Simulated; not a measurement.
The relaxed structure here is a generated cell of Mo: the first start was made by placing the elements on the sites of a structure type, and the end was not matched to a known phase here, so it may be hypothetical. Known forms of Mo include space group No. 229.

The end point of a relaxation of Mo. The numbers are results of PBEsol (plane waves to 420 eV, PAW, scalar-relativistic), not measurements.

```
CELL_PARAMETERS angstrom
     -2.50212     2.50212     1.30400
      2.50212    -2.50212     1.30400
      2.50212     2.50212    -1.30400
ATOMIC_POSITIONS crystal
  Mo 0.75000 0.25000 0.50000
  Mo 0.00000 0.00000 0.00000
```

**Question.** Determine the symmetry and give the standard cell with its independent sites.

**Answer.** Space group I4₁/amd, origin choice 1 (No. 141); a = b = 5.004 Å, c = 2.608 Å, α = β = γ = 90.00°

```
atom  site  symmetry       x       y       z
----  ----  --------  ------  ------  ------
Mo      4a      -4m2  0.0000  0.0000  0.0000
```

This is the AFLOW prototype A_tI4_141_a (A5, as in Sn).

**Question.** Give the shortest distances between elements (the closest pairs, up to four, under 3.6 Å).

**Answer.** Mo–Mo 2.59 Å.

The volume per atom is 16.33 Å³. The density comes out as 9.76 g/cm³ and the band gap is no gap (metallic). The density of states at the Fermi level comes out as about 0.88 states/eV/atom (0.05 eV Fermi–Dirac broadening, 20×20×20 k-mesh).

No spin polarisation in the result.

The run could not lower the symmetry of its start; a shaken copy of this end point relaxes with PBEsol to Fddd (No. 70), 0.63 eV/atom lower.
